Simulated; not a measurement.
The cell whose phonons are given is a generated cell of Pt: the first start was made by placing the elements on the sites of a structure type, and the end was not matched to a known phase here, so it may be hypothetical. Known forms of Pt include space group No. 225.

Phonons of a relaxed structure of Pt by density-functional perturbation theory (low response-accuracy setting, no LO–TO term) at Γ and zone-boundary points with q components 0 or ½ of the primitive reciprocal vectors. The numbers are results of r2SCAN (plane waves to 500 eV, PAW, scalar-relativistic), not measurements. Γ-centred k-mesh 10×10×14, Fermi–Dirac smearing 0.05 eV. The values are rounded to 5 cm⁻¹; in metals and narrow-gap cells they move by 10 % and more with mesh and smearing.

```xyz
3
Lattice="4.4976 0.0000 0.0000 -2.2488 3.8950 0.0000 0.0000 0.0000 2.6825" Properties=species:S:1:pos:R:3 pbc="T T T"
Pt     0.0000     0.0000     0.0000
Pt     0.0000     2.5967     1.3413
Pt     2.2488     1.2983     1.3413
```

Space group P6/mmm (No. 191).

### Question
Are there soft modes? Where, and how strong?

### Answer
It is dynamically unstable: imaginary modes at Γ (65i cm⁻¹), M (½, 0, 0) (35i cm⁻¹), A (0, 0, ½) (30i cm⁻¹).

### Question
Give the phonon wavenumbers.

### Answer
```csv
q,wavenumbers (cm⁻¹; i marks imaginary)
Γ,"65i, 0 (×3), 60, 100 (×2), 155 (×2)"
"M (½, 0, 0)","35i, 30i, 25i, 50, 70, 80, 125, 155, 185"
"A (0, 0, ½)","30i (×2), 80 (×2), 135, 160 (×2), 175, 180"
"L (½, 0, ½)","25, 70, 75 (×2), 135, 150, 155, 165, 185"
```

The phonons were computed without spin polarisation, so magnetic order was not tested in this run.
